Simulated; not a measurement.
Input file for the unnamed code:

Unnamed-code input:
```yaml
crystal:
  lattice:
    - [0.0, 2.7560480703, 2.7560480703]
    - [2.7560480703, 0.0, 2.7560480703]
    - [2.7560480703, 2.7560480703, 0.0]
  atoms:
    - { symbol: Rh, position: [0.0, 0.0, 0.0] }
    - { symbol: Rh, position: [0.25, 0.25, 0.25] }
kpoints:
  mp_grid: { grid: [13, 13, 13] }
  band_path:
    path:
      - [[0.0, 0.0, 0.0], [0.5, 0.0, 0.5], [0.625, 0.25, 0.625]]  # Γ-X-U
      - [[0.375, 0.375, 0.75], [0.0, 0.0, 0.0], [0.5, 0.5, 0.5], [0.5, 0.25, 0.75], [0.5, 0.0, 0.5]]  # K-Γ-L-W-X
    npoints: 18
basis: { xc_grid: 2 }
hamiltonian:
  xc: pbe
  pseudopotentials: { kind: paw }
scf:
  n_extra_bands: 8
  convergence: { dr2_threshold: 0.0000000001 }
  occupations: { method: gaussian, width: 0.1 }
checkpoint: { write: metal.run }
output:
  forces: true
  stress: true
  eigenvalues: true
  cutoff_correction: 700 eV
  dos:
    e_range: [-15.0, 12.0]
    de: 0.05
    nscf_kmesh: { grid: [19, 19, 19] }
    projected: { site_lists: { cell: [Rh] } }
```

Output (shortened):

```
Pseudopotentials: kind: paw
Pseudopotential: Rh, paw, valence charge 17
Functional definition: PBE
Crystal: 2 atoms, lattice volume = 41.869 Å³
Basis set: ecut = 420 eV, 869 PW (Γ), exchange–correlation on 54×54×54 points (8 copies of the dense FFT grid, shifted against one another)
Bands: 25, of which v1, the nominal top of the filled ones, is band 17 counted from 1 (16 counted from 0)
Symmetry: 48 space group operations
Space group: Fd-3m (ITA 227), of the structure as read, at distance tolerance 3.5e-5 Å
k-points: 84 of 2197
Initial wavefunctions: pseudopotential atomic-orbital guess
Eigensolver: davidson
Functional: x = pbe(κ = 0.804, μ = 0.2195149727645171), c = pbe(β = 0.06672455060314922)
SCF iter   1: F=—  HF=-12803.564912 eV  |F-HF|=—  |Δ(HF+E_count)|=         —  Δρ=7.85e-3  dr2=1.71e-2  ethr=1.77e-3  ⟨swp⟩=6.0  Hψ=9458  notcnv=0  defer=52
all-band conjugate gradients solve this SCF's bands
preconditioner: auto → LDOS
SCF iter   2: F=—  HF=-12803.566776 eV  |F-HF|=—  |Δ(HF+E_count)|=   1.86e-3  Δρ=4.64e-3  dr2=6.41e-3  ethr=5.02e-5  ⟨swp⟩=2.8  Hψ=4391  notcnv=0  defer=160
SCF iter   3: F=—  HF=-12803.565462 eV  |F-HF|=—  |Δ(HF+E_count)|=   1.31e-3  Δρ=6.94e-4  dr2=1.92e-4  ethr=1.88e-5  ⟨swp⟩=2.9  Hψ=3416  notcnv=0  defer=160
SCF iter   4: F=—  HF=-12803.565491 eV  |F-HF|=—  |Δ(HF+E_count)|=   2.83e-5  Δρ=1.30e-4  dr2=6.49e-6  ethr=5.65e-7  ⟨swp⟩=2.2  Hψ=2642  notcnv=0  defer=160
SCF iter   5: F=—  HF=-12803.565496 eV  |F-HF|=—  |Δ(HF+E_count)|=   5.65e-6  Δρ=1.39e-5  dr2=6.03e-8  ethr=1.91e-8  ⟨swp⟩=2.0  Hψ=2694  notcnv=0  defer=160
SCF iter   6: F=—  HF=-12803.565495 eV  |F-HF|=—  |Δ(HF+E_count)|=   1.20e-6  Δρ=1.02e-6  dr2=2.66e-10  ethr=1.77e-10  ⟨swp⟩=2.0  Hψ=2821  notcnv=0  defer=160
SCF iter   7: F=-12803.565495 eV  HF=-12803.565495 eV  |F-HF|=3.64e-12  |Δ(HF+E_count)|=  5.09e-10  Δρ=1.46e-7  dr2=5.58e-12  ethr=1.00e-12  ⟨swp⟩=8.6  Hψ=8706  notcnv=0
SCF 1 converged in 7 iterations: F = -12803.565495 eV  dr2 = 5.58e-12
NSCF: frozen V_eff on 110 k-points
NSCF: frozen V_eff on 220 k-points
SCF converged after 7 iterations
Free energy (F): -12803.565495 eV
Harris-Foulkes:  -12803.565495 eV  (|F-HF|=3.64e-12)
Internal energy: -12803.547705 eV  (E = F + TS)
E sigma→0 (E₀):  -12803.556600 eV
Entropy (-TS):   -0.017790 eV (-8.895 meV/atom)
Estimated correction to a cutoff of 700 eV: -0.006130 eV
Fermi energy:    13.254498 eV
--- Per-component energies (eV) ---
  E_band       = -480.303114
  E_kinetic    = 1143.208081
  E_local      = -4715.551337  (includes V_loc(G=0)·N_el)
  E_nonlocal   = 713.710284
  E_hartree    = 1737.628143
  E_xc         = -440.271622
  E_vxc        = -552.228562  (∫ρ·V_xc dr)
  E_paw        = -7175.372430  (= ΣΔE_a)
  E_vpaw       = -544.699469  (= ΣTr[D̂ρ^β])
  E_aug_tail   = 0.001726  (compensation charges beyond the density's cutoff)
  E_ewald      = -4066.900550
  E_smearing   = -0.017790  (= −TS)
  E_closure    = 0.000000  (closes the sum)
  Σ components = -12803.565495   (vs F -12803.565495, Δ=0.00e0)
  [band-id]    e_kinetic+e_local+e_nonlocal+2·e_hartree+e_vxc+e_vpaw+e_augmentation_tail = -480.302990   (vs E_band -480.303114, Δ=1.24e-4)
--- Forces (eV/Å), atoms counted from 1 ---
  atom   1  Rh     0.00000000     0.00000000     0.00000000
  atom   2  Rh     0.00000000     0.00000000     0.00000000
  max |Σ_I F_I| component: 2.54e-17 eV/Å
--- Stress (GPa, compression-positive) ---
        0.000923       0.000000       0.000000
        0.000000       0.000923       0.000000
        0.000000       0.000000       0.000923
  P = ⅓ Tr σ = 0.0009 GPa (0.009 kbar)
  The stress holds the Pulay correction. Without it, at fixed plane waves, as pw.x and ABINIT print it: P = -0.0772 GPa
  The stress includes an estimate of the error left by incomplete SCF convergence (largest component -0.0001 GPa).
--- Band table (eV; the first three rows and the last of 84) ---
  k-point 0: bands = ["-65.7741", "-65.4620", "-33.8309", "-33.8309", "-33.8309", "-33.2200", "-33.2200", "-33.2200", "7.6406", "9.0199", "9.0199", "9.3571", "9.3571", "9.3571", "11.8184", "11.8184", "11.8184", "13.6013", "13.6013", "25.7404", "25.9256", "25.9256", "25.9256", "26.0854", "26.6277"]
  k-point 1: bands = ["-65.7708", "-65.4654", "-33.8348", "-33.8348", "-33.8296", "-33.2215", "-33.2159", "-33.2159", "7.7416", "8.9520", "8.9520", "9.3575", "9.4565", "9.4565", "11.7596", "11.8044", "11.8044", "13.6009", "13.6009", "24.1207", "25.4371", "25.4439", "25.4439", "26.4862", "26.9774"]
  k-point 2: bands = ["-65.7611", "-65.4753", "-33.8456", "-33.8456", "-33.8261", "-33.2258", "-33.2049", "-33.2049", "8.0281", "8.8647", "8.8647", "9.3680", "9.6186", "9.6186", "11.6085", "11.7856", "11.7856", "13.5930", "13.5930", "22.1011", "24.7096", "24.7096", "24.7979", "27.0568", "27.1658"]
  k-point 83: bands = ["-65.6330", "-65.6049", "-33.9628", "-33.9521", "-33.5649", "-33.4895", "-33.0971", "-33.0873", "8.4006", "8.4292", "9.7028", "9.8938", "10.4304", "10.7380", "10.9928", "11.2602", "13.8551", "13.8590", "15.2936", "16.1334", "16.6820", "17.3616", "26.2854", "27.0330", "28.6220"]
  band table: 25 of 25 bands, residual norms ≤ 1.0e-3 eV
```

Cost: around 20 core-seconds (rough) on shared cores.

The start of the workflow was typed in or built on a structure type; neither database checked (COD, Materials Project) lists it. It is not the phase usual at ambient conditions (space group No. 225). The cell was relaxed with PBE under the symmetry of its start; whether a distortion lowers the energy is not shown. No spin polarisation was allowed. Scalar-relativistic: spin–orbit coupling is off unless named, which matters more the heavier the elements.

Potentials: the later of the program's two PAW sets.

The unnamed code is a plane-wave DFT program.
